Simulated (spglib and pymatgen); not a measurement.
**TaSe2: a form to analyse**

```
TaSe2
1.0
    3.47410     0.00000     0.00000
   -1.73705     3.00866     0.00000
    0.00000     0.00000    13.42059
Ta Se
2 4
Cartesian
  0.00000   2.00577   3.35515
  1.73705   1.00289  10.06544
  0.00000   2.00577  11.73107
  1.73705   1.00289   1.68952
  1.73705   1.00289   5.02078
  0.00000   2.00577   8.39981
```

Question: Compute the reciprocal basis b1, b2, b3 (a_i·b_j = 2π δ_ij).

Answer: rows in 1/Å:
```
1.8086  1.0442  0.0000
0.0000  2.0884  0.0000
0.0000  0.0000  0.4682
```

Zone volume 1.768 Å⁻³.

Question: How many irreducible k-points remain of a Γ-centred 14×14×4 mesh, with time reversal?

Answer: 72 of 784.

Question: Which high-symmetry points and path would a band plot use?

Answer: This is not unique; one that fits is the path of Hinuma et al. (seekpath, lattice type hP2): Γ–M, M–K, K–Γ, Γ–A, A–L, L–H, H–A, L–M, H–K.

```csv
point,k1,k2,k3
Γ,0.0000,0.0000,0.0000
M,0.5000,0.0000,0.0000
K,0.3333,0.3333,0.0000
A,0.0000,0.0000,0.5000
L,0.5000,0.0000,0.5000
H,0.3333,0.3333,0.5000
```

Coordinates from mp-1019276 of the Materials Project (computed, not measured). Worked out with spglib and pymatgen to 0.01 Å.
